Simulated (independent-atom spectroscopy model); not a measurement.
# X-ray reflectivity of SnO₂ / In₂O₃ / Si

Simulated: specular X-ray reflectivity by Parratt recursion with Névot-Croce roughness and Henke factors; no beam divergence or background; θ is the grazing angle of incidence, not 2θ. Photon energy 6930.3 eV; layers from the top.

```
layer  density (g/cm³)  thickness (nm)  roughness of its top (nm)
 SnO₂             6.11            2.03                       0.68
In₂O₃             7.09            45.6                       0.64
   Si             2.33       substrate                        0.7
```

```tsv
θ (°)	log₁₀ R
0.07	-0.02
0.09	-0.02
0.11	-0.03
0.13	-0.03
0.15	-0.04
0.17	-0.04
0.19	-0.05
0.21	-0.06
0.23	-0.06
0.25	-0.07
0.27	-0.08
0.29	-0.09
0.31	-0.11
0.33	-0.12
0.35	-0.14
0.37	-0.17
0.39	-0.22
0.41	-0.32
0.43	-0.51
0.45	-0.70
0.47	-0.96
0.49	-1.02
0.51	-1.16
0.53	-1.47
0.55	-1.42
0.57	-1.42
0.59	-1.73
0.61	-1.94
0.63	-1.74
0.65	-1.76
0.67	-2.10
0.69	-2.38
0.71	-2.10
0.73	-2.03
0.75	-2.28
0.77	-2.76
0.79	-2.56
0.81	-2.31
0.83	-2.39
0.85	-2.80
0.87	-3.16
0.89	-2.73
0.91	-2.58
0.93	-2.75
0.95	-3.29
0.97	-3.41
0.99	-2.94
1.01	-2.84
1.03	-3.07
1.05	-3.71
1.07	-3.64
1.09	-3.17
1.11	-3.10
1.13	-3.35
1.15	-4.06
1.17	-3.88
1.19	-3.40
1.21	-3.33
1.23	-3.60
1.25	-4.34
```

The reflectivity stays below one half from 0.41° on. Away from its ends the grid shows 8 minima deeper than 0.02 in log₁₀ R, and log₁₀ R is -4.3 at 1.25°.
